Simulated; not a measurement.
A run. Input:

Input:
```yaml
crystal:
  lattice:
    - [0.0, 2.34734, 2.34734]
    - [2.34734, 0.0, 2.34734]
    - [2.34734, 2.34734, 0.0]
  atoms:
    - { symbol: Be, position: [0.0, 0.0, 0.0] }
    - { symbol: Be, position: [0.25, 0.25, 0.25] }
kpoints:
  mp_grid: { grid: [12, 12, 12] }
basis: { xc_grid: 2 }
hamiltonian:
  xc: pbe
  pseudopotentials: { kind: paw }
scf:
  occupations: { method: gaussian, width: 0.1 }
relax:
  f_tol: 0.02
  max_steps: 150
  cell: {}
output: { eigenvalues: true }
```

Output (shortened):

```
Pseudopotential: Be, paw, valence charge 2
Functional definition: PBE
Crystal: 2 atoms, lattice volume = 25.868 Å³
Basis set: ecut = 420 eV, 531 PW (Γ), exchange–correlation on 48×48×48 points (8 copies of the dense FFT grid, shifted against one another)
Bands: 6, of which v1, the nominal top of the filled ones, is band 2 counted from 1 (1 counted from 0)
Symmetry: 48 space group operations
Space group: Fd-3m (ITA 227), of the structure as read, at distance tolerance 3.0e-5 Å
k-points: 72 of 1728
SCF iter   1: F=—  HF=-182.182881 eV  |F-HF|=—  |Δ(HF+E_count)|=         —  Δρ=2.33e-3  dr2=6.89e-4  ethr=1.77e-3  ⟨swp⟩=5.4  Hψ=3932  notcnv=0
preconditioner: auto → none
SCF iter   2: F=—  HF=-182.184440 eV  |F-HF|=—  |Δ(HF+E_count)|=   1.56e-3  Δρ=1.26e-3  dr2=2.07e-4  ethr=1.72e-5  ⟨swp⟩=2.0  Hψ=1134  notcnv=0
SCF iter   3: F=—  HF=-182.184996 eV  |F-HF|=—  |Δ(HF+E_count)|=   5.57e-4  Δρ=2.18e-5  dr2=4.85e-8  ethr=5.17e-6  ⟨swp⟩=2.0  Hψ=552  notcnv=0
SCF iter   4: F=—  HF=-182.184997 eV  |F-HF|=—  |Δ(HF+E_count)|=   9.00e-7  Δρ=4.03e-6  dr2=2.04e-9  ethr=1.21e-9  ⟨swp⟩=2.0  Hψ=558  notcnv=0
iter 5 did not close the SCF: its close was put off for the readings that it lacked (scf_convergence_deferred on its scf_iter line)
SCF iter   5: F=-182.184997 eV  HF=-182.184997 eV  |F-HF|=1.71e-12  |Δ(HF+E_count)|=   4.94e-9  Δρ=1.29e-7  dr2=4.31e-12  ethr=5.09e-11  ⟨swp⟩=2.0  Hψ=551  notcnv=0
SCF iter   6: F=-182.184997 eV  HF=-182.184997 eV  |F-HF|=2.84e-14  |Δ(HF+E_count)|=  2.27e-12  Δρ=1.87e-8  dr2=3.13e-14  ethr=1.00e-12  ⟨swp⟩=1.8  Hψ=1322  notcnv=0
SCF 1 converged in 6 iterations: F = -182.184997 eV  dr2 = 3.13e-14
relax step   1: F+E_penalty+E_count = -182.18499734 eV  Δ(F+E_penalty+E_count) = +0.000e0 eV  max|allowed force component| = 3.469e-18 eV/Å  Δτ_max = 0.0000 Å  P = +6.865 GPa  Ω = 25.868 Å³  (6 SCF iters, dr2 threshold 1.00e-7 eV, accepted)
Crystal: 2 atoms, lattice volume = 27.721 Å³
Basis set: ecut = 420 eV, 537 PW (Γ), exchange–correlation on 48×48×48 points (8 copies of the dense FFT grid, shifted against one another)
iter 1 solved again at ethr=3.72e-5 eV; its pass at ethr=3.10e-3 eV (dr2=1.49e-3 eV) is discarded
SCF iter   1: F=—  HF=-182.239930 eV  |F-HF|=—  |Δ(HF+E_count)|=         —  Δρ=1.87e-3  dr2=1.45e-3  ethr=3.72e-5  ⟨swp⟩=1.0  Hψ=4345  notcnv=0
preconditioner: auto → none
SCF iter   2: F=—  HF=-182.239487 eV  |F-HF|=—  |Δ(HF+E_count)|=   4.43e-4  Δρ=8.09e-4  dr2=2.60e-4  ethr=3.62e-5  ⟨swp⟩=1.0  Hψ=432  notcnv=0
SCF iter   3: F=—  HF=-182.239393 eV  |F-HF|=—  |Δ(HF+E_count)|=   9.44e-5  Δρ=5.10e-5  dr2=3.56e-7  ethr=6.49e-6  ⟨swp⟩=2.0  Hψ=571  notcnv=0
SCF iter   4: F=—  HF=-182.239413 eV  |F-HF|=—  |Δ(HF+E_count)|=   2.04e-5  Δρ=1.26e-6  dr2=3.20e-10  ethr=5.00e-9  ⟨swp⟩=5.0  Hψ=2250  notcnv=0
SCF iter   5: F=-182.239413 eV  HF=-182.239413 eV  |F-HF|=7.82e-12  |Δ(HF+E_count)|=  4.75e-10  Δρ=1.85e-7  dr2=3.57e-12  ethr=8.01e-12  ⟨swp⟩=1.0  Hψ=1221  notcnv=0
SCF 2 converged in 5 iterations: F = -182.239413 eV  dr2 = 3.57e-12
relax step   2: F+E_penalty+E_count = -182.23941321 eV  Δ(F+E_penalty+E_count) = -5.442e-2 eV  max|allowed force component| = 1.735e-17 eV/Å  Δτ_max = 0.0000 Å  P = +2.779 GPa  Ω = 27.721 Å³  energy of the carried Pulay correction = -2.100e-4 eV  (5 SCF …
Crystal: 2 atoms, lattice volume = 29.139 Å³
iter 1 solved again at ethr=1.86e-5 eV; its pass at ethr=3.10e-3 eV (dr2=7.45e-4 eV) is discarded
SCF iter   1: F=—  HF=-182.252977 eV  |F-HF|=—  |Δ(HF+E_count)|=         —  Δρ=1.26e-3  dr2=7.20e-4  ethr=1.86e-5  ⟨swp⟩=1.1  Hψ=4306  notcnv=0
preconditioner: auto → none
SCF iter   2: F=—  HF=-182.252750 eV  |F-HF|=—  |Δ(HF+E_count)|=   2.27e-4  Δρ=5.40e-4  dr2=1.27e-4  ethr=1.80e-5  ⟨swp⟩=1.0  Hψ=432  notcnv=0
SCF iter   3: F=—  HF=-182.252737 eV  |F-HF|=—  |Δ(HF+E_count)|=   1.33e-5  Δρ=3.29e-5  dr2=1.53e-7  ethr=5.00e-9  ⟨swp⟩=4.0  Hψ=2680  notcnv=0
SCF iter   4: F=-182.252737 eV  HF=-182.252737 eV  |F-HF|=2.55e-10  |Δ(HF+E_count)|=   1.06e-7  Δρ=1.04e-6  dr2=3.10e-10  ethr=3.82e-9  ⟨swp⟩=2.0  Hψ=1358  notcnv=0
SCF 3 converged in 4 iterations: F = -182.252737 eV  dr2 = 3.10e-10
relax step   3: F+E_penalty+E_count = -182.25273712 eV  Δ(F+E_penalty+E_count) = -1.332e-2 eV  max|allowed force component| = 5.869e-17 eV/Å  Δτ_max = 0.0000 Å  P = +0.353 GPa  Ω = 29.139 Å³  energy of the carried Pulay correction = -3.612e-4 eV  (4 SCF …
Crystal: 2 atoms, lattice volume = 29.357 Å³
iter 1 solved again at ethr=4.05e-7 eV; its pass at ethr=3.10e-3 eV (dr2=1.62e-5 eV) is discarded
SCF iter   1: F=—  HF=-182.252939 eV  |F-HF|=—  |Δ(HF+E_count)|=         —  Δρ=1.85e-4  dr2=1.57e-5  ethr=4.05e-7  ⟨swp⟩=1.1  Hψ=4025  notcnv=0
preconditioner: auto → none
SCF iter   2: F=—  HF=-182.252971 eV  |F-HF|=—  |Δ(HF+E_count)|=   3.15e-5  Δρ=7.82e-5  dr2=2.70e-6  ethr=3.91e-7  ⟨swp⟩=1.0  Hψ=432  notcnv=0
SCF iter   3: F=-182.252969 eV  HF=-182.252969 eV  |F-HF|=1.92e-9  |Δ(HF+E_count)|=   1.06e-6  Δρ=4.76e-6  dr2=3.21e-9  ethr=5.00e-9  ⟨swp⟩=2.1  Hψ=1368  notcnv=0
SCF 4 converged in 3 iterations: F = -182.252969 eV  dr2 = 3.21e-9
relax step   4: F+E_penalty+E_count = -182.25296947 eV  Δ(F+E_penalty+E_count) = -2.323e-4 eV  max|allowed force component| = 6.245e-17 eV/Å  Δτ_max = 0.0000 Å  P = +0.023 GPa  Ω = 29.357 Å³  energy of the carried Pulay correction = -3.838e-4 eV  (3 SCF …
Crystal: 2 atoms, lattice volume = 29.357 Å³
iter 1 solved again at ethr=5.88e-9 eV; its pass at ethr=3.10e-3 eV (dr2=2.35e-7 eV) is discarded
SCF iter   1: F=—  HF=-182.253620 eV  |F-HF|=—  |Δ(HF+E_count)|=         —  Δρ=6.50e-5  dr2=1.32e-7  ethr=5.88e-9  ⟨swp⟩=3.2  Hψ=5356  notcnv=0
preconditioner: auto → none
SCF iter   2: F=—  HF=-182.253659 eV  |F-HF|=—  |Δ(HF+E_count)|=   3.85e-5  Δρ=3.30e-5  dr2=3.28e-8  ethr=3.30e-9  ⟨swp⟩=2.4  Hψ=576  notcnv=0
SCF iter   3: F=—  HF=-182.253659 eV  |F-HF|=—  |Δ(HF+E_count)|=   6.84e-7  Δρ=9.65e-7  dr2=2.31e-10  ethr=8.21e-10  ⟨swp⟩=2.0  Hψ=575  notcnv=0
SCF iter   4: F=-182.253659 eV  HF=-182.253659 eV  |F-HF|=1.31e-12  |Δ(HF+E_count)|=  2.35e-10  Δρ=1.96e-7  dr2=1.37e-11  ethr=1.00e-12  ⟨swp⟩=5.0  Hψ=1230  notcnv=0
SCF 5 converged in 4 iterations: F = -182.253659 eV  dr2 = 1.37e-11
relax step   5: F+E_penalty+E_count = -182.25365930 eV  Δ(F+E_penalty+E_count) = -6.898e-4 eV  max|allowed force component| = 6.129e-17 eV/Å  Δτ_max = 0.0000 Å  P = +0.052 GPa  Ω = 29.357 Å³  stress off target by 5.24e-2 GPa  SCF on the basis re-selected at …
basis re-selected at this cell: Δ(F+E_penalty+E_count) = -6.898e-4 eV, ΔP = +0.030 GPa vs the last step
Crystal: 2 atoms, lattice volume = 29.393 Å³
Basis set: ecut = 420 eV, 561 PW (Γ), exchange–correlation on 48×48×48 points (8 copies of the dense FFT grid, shifted against one another)
iter 1 solved again at ethr=1.07e-8 eV; its pass at ethr=3.10e-3 eV (dr2=4.29e-7 eV) is discarded
SCF iter   1: F=—  HF=-182.253624 eV  |F-HF|=—  |Δ(HF+E_count)|=         —  Δρ=3.01e-5  dr2=4.15e-7  ethr=1.07e-8  ⟨swp⟩=1.2  Hψ=4053  notcnv=0
preconditioner: auto → none
SCF iter   2: F=—  HF=-182.253661 eV  |F-HF|=—  |Δ(HF+E_count)|=   3.67e-5  Δρ=1.24e-5  dr2=6.80e-8  ethr=1.04e-8  ⟨swp⟩=1.0  Hψ=432  notcnv=0
SCF iter   3: F=-182.253661 eV  HF=-182.253661 eV  |F-HF|=4.97e-11  |Δ(HF+E_count)|=   2.73e-8  Δρ=8.51e-7  dr2=1.22e-10  ethr=1.72e-10  ⟨swp⟩=2.1  Hψ=1372  notcnv=0
SCF 6 converged in 3 iterations: F = -182.253661 eV  dr2 = 1.22e-10
relax step   6: F+E_penalty+E_count = -182.25366073 eV  Δ(F+E_penalty+E_count) = -1.432e-6 eV  max|allowed force component| = 6.939e-17 eV/Å  Δτ_max = 0.0000 Å  P =  0.000 GPa  Ω = 29.393 Å³  energy of the carried Pulay correction = -4.381e-6 eV  (3 SCF …
Crystal: 2 atoms, lattice volume = 29.393 Å³
iter 1 solved again at ethr=3.37e-9 eV; its pass at ethr=3.10e-3 eV (dr2=1.35e-7 eV) is discarded
SCF iter   1: F=—  HF=-182.253626 eV  |F-HF|=—  |Δ(HF+E_count)|=         —  Δρ=1.23e-6  dr2=2.97e-10  ethr=3.37e-9  ⟨swp⟩=3.1  Hψ=5378  notcnv=0
preconditioner: auto → none
SCF iter   2: F=—  HF=-182.253663 eV  |F-HF|=—  |Δ(HF+E_count)|=   3.68e-5  Δρ=5.22e-7  dr2=3.52e-11  ethr=7.43e-12  ⟨swp⟩=2.1  Hψ=594  notcnv=0
SCF iter   3: F=-182.253663 eV  HF=-182.253663 eV  |F-HF|=1.09e-11  |Δ(HF+E_count)|=  3.29e-11  Δρ=2.55e-7  dr2=8.14e-12  ethr=1.00e-12  ⟨swp⟩=4.5  Hψ=1188  notcnv=0
SCF 7 converged in 3 iterations: F = -182.253663 eV  dr2 = 8.14e-12
relax step   7: F+E_penalty+E_count = -182.25366303 eV  Δ(F+E_penalty+E_count) = -2.295e-6 eV  max|allowed force component| = 6.014e-17 eV/Å  Δτ_max = 0.0000 Å  P =  0.000 GPa  Ω = 29.393 Å³  stress off target by 3.60e-4 GPa  SCF on the basis re-selected at …
basis re-selected at this cell: Δ(F+E_penalty+E_count) = -2.295e-6 eV, ΔP = +0.000 GPa vs the last step
the relaxation is at rest under the 48 symmetry operations that the run kept from its start: a minimum is not shown …
SCF converged after 3 iterations
Stability not checked: this state was not tested for a lower state beside it, because too few of the mixer's solves of this state at the end of the SCF gave a …
Free energy (F): -182.253663 eV
Harris-Foulkes:  -182.253663 eV  (|F-HF|=1.09e-11)
Internal energy: -182.247361 eV  (E = F + TS)
E sigma→0 (E₀):  -182.250512 eV
Entropy (-TS):   -0.006302 eV (-3.151 meV/atom)
Fermi energy:    2.389828 eV
--- Per-component energies (eV) ---
  E_band       = -1.743847
  E_kinetic    = 31.874818
  E_local      = -9.571465  (includes V_loc(G=0)·N_el)
  E_nonlocal   = 11.567180
  E_hartree    = 1.582864
  E_xc         = -35.023964
  E_vxc        = -35.687900  (∫ρ·V_xc dr)
  E_paw        = -119.342185  (= ΣΔE_a)
  E_vpaw       = -3.092205  (= ΣTr[D̂ρ^β])
  E_aug_tail   = -0.000001  (compensation charges beyond the density's cutoff)
  E_ewald      = -63.334609
  E_smearing   = -0.006302  (= −TS)
  E_closure    = 0.000000  (closes the sum)
  Σ components = -182.253663   (vs F -182.253663, Δ=0.00e0)
  [band-id]    e_kinetic+e_local+e_nonlocal+2·e_hartree+e_vxc+e_vpaw+e_augmentation_tail = -1.743845   (vs E_band -1.743847, Δ=2.58e-6)
--- Forces (eV/Å), atoms counted from 1 ---
  atom   1  Be     0.00000000     0.00000000     0.00000000
  atom   2  Be     0.00000000     0.00000000     0.00000000
  max |Σ_I F_I| component: 1.62e-17 eV/Å
--- Stress (GPa, compression-positive) ---
       -0.000360       0.000000       0.000000
        0.000000      -0.000360       0.000000
        0.000000       0.000000      -0.000360
  P = ⅓ Tr σ = -0.0004 GPa (-0.004 kbar)
--- Band table (eV; the first three rows and the last of 72) ---
  k-point 0: bands = ["-4.9134", "7.1298", "7.1298", "7.1298", "9.6663", "9.6663"]
  k-point 1: bands = ["-4.8089", "6.3037", "6.8974", "6.8974", "9.9696", "9.9696"]
  k-point 2: bands = ["-4.4960", "4.7698", "6.4377", "6.4377", "10.5557", "10.5557"]
  k-point 71: bands = ["0.7388", "0.7388", "1.5465", "1.5465", "11.7167", "11.7167"]
--- Relaxed structure (5 steps of the walk, 5 accepted, 2 SCFs on fresh bases) ---
  F+E_penalty+E_count = -182.25366303 eV   max|allowed force component| = 6.014e-17 eV/Å   (the final SCF, on the basis selected at the relaxed cell)
  cell:  # Å, volume = 29.3930 Å³
    - [0.0, 2.449465879699905, 2.449465879699905]
    - [2.449465879699905, 0.0, 2.449465879699905]
    - [2.449465879699905, 2.449465879699905, 0.0]
  atoms:
    - { symbol: Be, position: [0.0, 0.0, 0.0] }
    - { symbol: Be, position: [0.25, 0.25, 0.25] }
```

Cost: around 7 core-seconds (rough) on shared cores.

The start of the workflow was typed in or built on a structure type; neither database checked (COD, Materials Project) lists it. It is not the phase usual at ambient conditions (space group No. 194). Symmetry was held in the PBE relaxation; its stability against distortions is not shown here.

Potentials: the later of the program's two PAW sets.

The program is a plane-wave DFT code.
